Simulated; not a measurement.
Re (dhcp (α-La type)), relaxed with r²SCAN (plane waves, PAW): a = 2.759 Å, b = 2.759 Å, c = 8.910 Å, α = 90.00°, β = 90.00°, γ = 120.00°.

Question: The same phase is relaxed and computed with PBEsol in the same code. What is the cell now?

Answer: a = b = 2.751 Å, c = 8.875 Å, α = β = 90.00°, γ = 120.00°.

Not the usual ambient phase: Re, dhcp (α-La type). All cells were relaxed under the symmetry of their starts (and spin orders); stability against distortions was not tested throughout. Rows with no word on spin ran without spin polarisation. Spin–orbit coupling is left out wherever it is not named.

Potentials: the later of the program's two PAW sets.

The program is a plane-wave DFT code.
